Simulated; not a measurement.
TaSe₂:
```cif
data_Se4Ta2
_chemical_formula_sum 'Ta2 Se4'
_space_group_name_H-M_alt 'P 1'
_space_group_IT_number 1
_cell_length_a 3.41669
_cell_length_b 3.41669
_cell_length_c 13.01773
_cell_angle_alpha 90.000
_cell_angle_beta 90.000
_cell_angle_gamma 120.000
loop_
_space_group_symop_operation_xyz
  'x, y, z'
loop_
_atom_site_label
_atom_site_type_symbol
_atom_site_fract_x
_atom_site_fract_y
_atom_site_fract_z
_atom_site_occupancy
Ta1 Ta 0.33333 0.66667 0.25000 1
Ta2 Ta 0.66667 0.33333 0.75000 1
Se1 Se 0.33333 0.66667 0.87829 1
Se2 Se 0.66667 0.33333 0.12171 1
Se3 Se 0.66667 0.33333 0.37829 1
Se4 Se 0.33333 0.66667 0.62171 1
```

Relaxed with plane-wave PAW PBEsol. Indices refer to the conventional cell of P6_3/mmc, a = b = 3.417 Å, c = 13.018 Å, α = β = 90.00°, γ = 120.00°.

Question: Simulate the powder diffraction pattern (Cu Kα, λ = 1.54184 Å; lines above 1 %) up to 2θ = 90°.

Answer: Simulated powder pattern, Cu Kα, λ = 1.54184 Å (kinematic, ideal powder, no thermal factors, no anomalous dispersion; the 30 strongest lines at most, above 1 %, up to 2θ = 90°):

```
2θ (°)  d (Å)  I/Imax (%)          hkl
------  -----  ----------  -----------
13.60   6.509          79       (0002)
30.20   2.959          36   (1 0 -1 0)
30.99   2.885         8.5   (1 0 -1 1)
33.26   2.694          15   (1 0 -1 2)
36.76   2.445         100   (1 0 -1 3)
41.63   2.170         7.1       (0006)
46.46   1.955          46   (1 0 -1 5)
52.29   1.750         5.6   (1 0 -1 6)
53.65   1.708          29   (1 1 -2 0)
55.62   1.652          14   (1 1 -2 2)
56.56   1.627         8.2       (0008)
58.63   1.575         1.0   (1 0 -1 7)
62.81   1.479         4.5   (2 0 -2 0)
63.26   1.470         1.3   (2 0 -2 1)
64.60   1.443         2.3   (2 0 -2 2)
65.46   1.426         7.9   (1 0 -1 8)
66.81   1.400          18   (2 0 -2 3)
70.11   1.342         9.4   (1 1 -2 6)
72.78   1.299         1.4   (1 0 -1 9)
73.64   1.286          12   (2 0 -2 5)
78.20   1.222         1.8   (2 0 -2 6)
81.73   1.178          17   (1 1 -2 8)
87.15   1.118         3.8   (2 1 -3 0)
87.56   1.114         1.2   (2 1 -3 1)
88.76   1.102         2.0   (2 1 -3 2)
89.11   1.099         9.5  (1 0 -1 11)
89.54   1.095         3.6   (2 0 -2 8)
```

The workflow started from a Materials Project entry (that database holds measured and hypothetical structures alike); the Crystallography Open Database files this formula in space group No. 194, but the cells were not matched. Whether it is the stable phase at ambient conditions was not checked. The PBEsol relaxation kept the symmetry of its start; whether a distortion lowers the energy is not shown. The workflow began spin-polarised and lost its moments. A crystal of weakly bound layers computed without a dispersion correction: the cell and the soft elastic constants depend strongly on that. Scalar-relativistic: spin–orbit coupling is off unless named, which matters more the heavier the elements.

Potentials: the later of the program's two PAW sets.
